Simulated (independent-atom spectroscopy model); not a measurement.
**Ba₈P₅Br: ion backscattering**

Material: Ba₈P₅Br, density 4.568 g/cm³ (from a DFT-relaxed cell). Calculated for a thin film: kinematic factor at the mean atomic weight, Rutherford cross section in the laboratory frame with L'Ecuyer screening, area = atoms × cross section. Energy loss, isotope splitting and nuclear resonances are left out, resolution is ideal, and atoms about as light as the ion give no peak.

Conditions: 2 MeV ⁴He ions, scattering angle 170°.

| energy (keV) | assignment | relative intensity | kinematic factor | cross section (b/sr) |
| --- | --- | --- | --- | --- |
| 1194 | P | 4.4 | 0.5970 | 0.286 |
| 1639 | Br | 4.9 | 0.8195 | 1.59 |
| 1781 | Ba | 100.0 | 0.8907 | 4.08 |

Task: How do the shares of the listed intensity compare with the atomic fractions?

Result: Ba: 91.5 % of the intensity, 57.1 % of the atoms; Br: 4.5 % of the intensity, 7.1 % of the atoms; P: 4.0 % of the intensity, 35.7 % of the atoms. The Rutherford cross section grows roughly as Z².
